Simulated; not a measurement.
# How far is this Al₅Ni₂Pd₃ from the hull?

These are results of an electronic-structure code, DFT PBE, scalar-relativistic, plane waves, PAW, not measurements. All cells share a 420 eV cutoff and Γ-centred k meshes spaced at most about 0.3 Å⁻¹ (about 0.25 or finer for metals, 2π included). No spin polarisation.

Formation energies are uncorrected and refer to the elements' standard structures at the same level.

All energies are static (0 K, no zero-point motion).

The competitors are the elements and 17 reference phases of this chemical system (from databases or known types, among them Al21Pd8, Al2Ni3, Al2Pd, Al3Ni, Al3Ni2, Al3Ni5, Al3Pd, Al3Pd2), relaxed at the same level; other known phases may be missing.

The candidate was reached from: Ni/Pd ordered on a cell of AlNi.

```cif
data_structure
_symmetry_space_group_name_H-M 'P 1'
_symmetry_Int_Tables_number 1
_cell_length_a 2.9814
_cell_length_b 2.9814
_cell_length_c 15.2928
_cell_angle_alpha 90.000
_cell_angle_beta 90.000
_cell_angle_gamma 90.000
_cell_volume 135.93
loop_
_atom_site_label
_atom_site_type_symbol
_atom_site_fract_x
_atom_site_fract_y
_atom_site_fract_z
_atom_site_occupancy
Al1 Al 0.00000 0.00000 0.81720 1
Al2 Al 0.00000 0.00000 0.00000 1
Al3 Al 0.00000 0.00000 0.18280 1
Al4 Al 0.00000 0.00000 0.39434 1
Al5 Al 0.00000 0.00000 0.60566 1
Ni1 Ni 0.50000 0.50000 0.90821 1
Ni2 Ni 0.50000 0.50000 0.09179 1
Pd1 Pd 0.50000 0.50000 0.28851 1
Pd2 Pd 0.50000 0.50000 0.50000 1
Pd3 Pd 0.50000 0.50000 0.71149 1
```

The lowest competing mixture at this composition:

```csv
phase,space group,source,share of atoms,ΔE_f (eV/atom)
AlNi,P4/mmm (No. 123),Materials Project,0.4000,-0.653
AlPd,P2_13 (No. 198),Materials Project,0.6000,-0.901
```

Question: What are the hull's energy here, the candidate's formation energy and its margin?

Answer: The hull lies at -0.802 eV/atom, the weighted sum of the last column. The candidate has -0.767 eV/atom, which is 35 meV/atom above it. The candidate matches no cell in the subsets of the Crystallography Open Database and the Materials Project at hand. That margin is within the range where metastable phases are often made. Checks: no imaginary mode at Γ (other wave vectors untested).
